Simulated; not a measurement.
This TaSi2Se2 structure is the end of a relaxation. The cell was found from a structure generator's guess, not taken from experiment.

Level of theory: DFT PBE+D3(BJ), scalar-relativistic, plane waves, PAW. Cutoff 420 eV, Γ-centred mesh, Gaussian smearing, no spin polarisation.

```yaml
crystal:
  lattice:
    - [1.80081, 1.03970, 9.56459]
    - [-1.80081, 1.03970, 9.56459]
    - [0.00000, -2.07940, 9.56459]
  atoms:
    - { symbol: Ta, position: [0.50000, 0.50000, 0.50000] }
    - { symbol: Si, position: [0.31845, 0.31845, 0.31845] }
    - { symbol: Si, position: [0.68155, 0.68155, 0.68155] }
    - { symbol: Se, position: [0.11061, 0.11061, 0.11061] }
    - { symbol: Se, position: [0.88939, 0.88939, 0.88939] }
```

Formation energies are uncorrected and refer to the elements' standard structures at the same level.

Question: Find its symmetry and describe it.

Answer: R-3m (No. 166). Conventional cell: a = 3.602 Å, c = 28.694 Å. Ta has 6 Se at 2.63 Å; Si is surrounded by 3 Si at 2.25 Å; Se has 3 Ta at 2.63 Å.

Question: How far does it lie from the elements in energy?

Answer: −0.20 eV/atom. Whether it is stable depends on the other phases of the system, which aren't compared here.

Question: Is it a metal?

Answer: Yes, bands cross the Fermi level on the 12×12×12 mesh.

The last run used a 12×12×12 mesh for its 5-atom cell and Gaussian smearing of 0.10 eV. These runs have no spin–orbit coupling, which can matter for Ta. An odd number of electrons in the primitive cell allows no gap without spin; a larger cell or a magnetic state could open one. This cell was reached by moving the atoms of another relaxed cell at random and relaxing again, last within the group found; it had no such test of its own.

Wall-clock times with 5 atoms in the input, where recorded: PBE+D3(BJ) single point (3 runs), 11 to 48 s each; PBE+D3(BJ) cell relaxation (2 runs), 47 s to 6.8 min each. They ran on one thread of Intel Xeon at 2.5 GHz (Skylake/Cascade Lake). Launch command: `dft run input.yaml --threads 1 --pin off --max-ram 2560MiB --backend cpu --events-out ev --progress --plain --runs-dir out`. This isn't a like-for-like benchmark. The hosts were shared, so the times are rough. The program was a development build.
